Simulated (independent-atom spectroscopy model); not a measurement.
**X-ray reflectivity of BN / CuO / Ru / CeO₂ / Al₂O₃**

Model calculation of the specular X-ray reflectivity by Parratt recursion with Névot-Croce roughness and Henke factors; no beam divergence or background; θ is the grazing angle of incidence, not 2θ. Photon energy 10000 eV; layers from the top.

| layer | density (g/cm³) | thickness (nm) | roughness of its top (nm) |
| --- | --- | --- | --- |
| BN | 1.96 | 44.2 | 0.83 |
| CuO | 6.08 | 2.96 | 0.79 |
| Ru | 10.62 | 33.2 | 0.33 |
| CeO₂ | 6.43 | 11.2 | 0.16 |
| Al₂O₃ | 3.95 | substrate | 0.49 |

(θ (°), log₁₀ R): (0.060, 0.00), (0.070, 0.00), (0.080, 0.00), (0.090, 0.00), (0.100, 0.00), (0.110, 0.00), (0.120, 0.00), (0.130, 0.00), (0.140, 0.00), (0.150, 0.00), (0.160, -0.01), (0.170, -0.03), (0.180, -0.07), (0.190, -0.03), (0.200, -0.04), (0.210, -0.07), (0.220, -0.09), (0.230, -0.07), (0.240, -0.06), (0.250, -0.07), (0.260, -0.10), (0.270, -0.13), (0.280, -0.12), (0.290, -0.11), (0.300, -0.12), (0.310, -0.15), (0.320, -0.19), (0.330, -0.23), (0.340, -0.25), (0.350, -0.31), (0.360, -0.52), (0.370, -0.90), (0.380, -0.94), (0.390, -1.04), (0.400, -1.30), (0.410, -1.76), (0.420, -1.46), (0.430, -1.27), (0.440, -1.43), (0.450, -1.85), (0.460, -2.37), (0.470, -3.37), (0.480, -2.32), (0.490, -1.85), (0.500, -1.83), (0.510, -2.14), (0.520, -2.67), (0.530, -2.91), (0.540, -3.17), (0.550, -3.62)

The reflectivity stays below one half from 0.35° on. Away from its ends the grid shows 4 minima deeper than 0.02 in log₁₀ R, and log₁₀ R is -3.6 at 0.55°. Above the critical angle this step would barely resolve the fastest fringes.
